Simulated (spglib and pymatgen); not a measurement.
Space group P-6m2 (No. 187); a = b = 3.318 Å, c = 16.658 Å, α = β = 90.00°, γ = 120.00°

```tsv
atom	site	symmetry	x	y	z
W	1a	-6m2	0.0000	0.0000	0.0000
Se	2h	3m.	0.3333	0.6667	0.0998
```

Q: Generate every atomic position in the conventional cell.

A: 3 atoms, in fractional coordinates:

```tsv
atom	x	y	z
W	0.0000	0.0000	0.0000
Se	0.3333	0.6667	0.0998
Se	0.3333	0.6667	0.9002
```

Structure: Materials Project mp-1023936, relaxed with DFT. (spglib and pymatgen; tolerance 0.01 Å.)
